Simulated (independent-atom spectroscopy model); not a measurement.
Model calculation of the specular X-ray reflectivity by Parratt recursion with Névot-Croce roughness and Henke factors; no beam divergence or background; θ is the grazing angle of incidence, not 2θ. Photon energy 6930.3 eV (λ = 1.7890 Å).

Question: A film of HfN lies on SrTiO₃ (density 5.12 g/cm³, roughness 0.53 nm). What thickness, density and surface roughness give this curve?

```csv
θ (°),log₁₀ R
0.1,-0.02
0.15,-0.02
0.2,-0.03
0.25,-0.04
0.3,-0.06
0.35,-0.08
0.4,-0.14
0.45,-0.20
0.5,-0.30
0.55,-0.42
0.6,-0.59
0.65,-0.82
0.7,-1.11
0.75,-1.48
0.8,-1.96
0.85,-2.59
0.9,-2.97
0.95,-2.67
1,-2.45
1.05,-2.36
1.1,-2.36
1.15,-2.43
1.2,-2.55
1.25,-2.72
1.3,-2.95
1.35,-3.26
1.4,-3.70
1.45,-4.43
1.5,-6.37
1.55,-4.48
1.6,-4.06
1.65,-3.87
1.7,-3.80
1.75,-3.80
1.8,-3.86
1.85,-3.96
1.9,-4.12
1.95,-4.32
2,-4.58
2.05,-4.90
2.1,-5.27
2.15,-5.51
2.2,-5.44
2.25,-5.28
2.3,-5.16
2.35,-5.11
2.4,-5.11
2.45,-5.16
2.5,-5.24
2.55,-5.36
2.6,-5.50
2.65,-5.67
2.7,-5.84
2.75,-6.01
2.8,-6.14
2.85,-6.21
2.9,-6.25
2.95,-6.27
3,-6.30
3.05,-6.33
```

Answer: The curve was made with thickness 7.38 nm, density 13.61 g/cm³ and roughness 0.82 nm. In a fit the fringe spacing fixes the thickness, the fringe contrast, and the critical angle where the film's is the higher one, the density, and the decay at high angle the roughness. Three successive clear minima on this grid, from 0.9° to 2.15°, give λ/(2Δsin θ) ≈ 8.2 nm without a refraction correction.
